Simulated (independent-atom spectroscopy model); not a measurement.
## Photoelectron survey of H₅PbCN₂Cl₃

Material: H₅PbCN₂Cl₃, density 2.945 g/cm³ (from a DFT-relaxed cell). Simulated survey. Each area is atoms × Dirac-Hartree-Slater cross section × dipole angular factor (unpolarised light) × TPP-2M mean free path, with flat transmission and tabulated elemental binding energies, so there are no chemical shifts. The TPP-2M gap parameter is set to 0, which shortens the paths if the solid is an insulator. Listed are full shells bound by more than 14 eV, with kinetic energy above 150 eV and area above 1 % of the strongest (a doublet is listed only if both partners pass the cuts on binding and kinetic energy, and then whole if its stronger partner passes 1 %); Auger lines and the 2s levels of N, O and F are left out, and shallow levels are bands in real solids.

Conditions: photon energy 1486.7 eV, 60° between source and analyser.

| binding energy (eV) | assignment | relative intensity |
| --- | --- | --- |
| 18.0 | Cl 3s | 4.9 |
| 18.1 | Pb 5d5/2 | 13.6 |
| 20.7 | Pb 5d3/2 | 9.6 |
| 83.3 | Pb 5p3/2 | 11.2 |
| 106.4 | Pb 5p1/2 | 4.4 |
| 136.9 | Pb 4f7/2 | 100.0 |
| 141.7 | Pb 4f5/2 | 78.4 |
| 147.0 | Pb 5s | 4.5 |
| 200.0 | Cl 2p3/2 | 34.7 |
| 202.0 | Cl 2p1/2 | 17.8 |
| 270.0 | Cl 2s | 39.5 |
| 284.2 | C 1s | 7.6 |
| 401.6 | N 1s | 25.4 |
| 412.2 | Pb 4d5/2 | 87.4 |
| 434.3 | Pb 4d3/2 | 58.0 |
| 643.5 | Pb 4p3/2 | 36.0 |
| 761.9 | Pb 4p1/2 | 10.6 |
| 891.8 | Pb 4s | 8.9 |

No peak is listed for H: its lines are not excited, lie outside the range or fall under the cut.
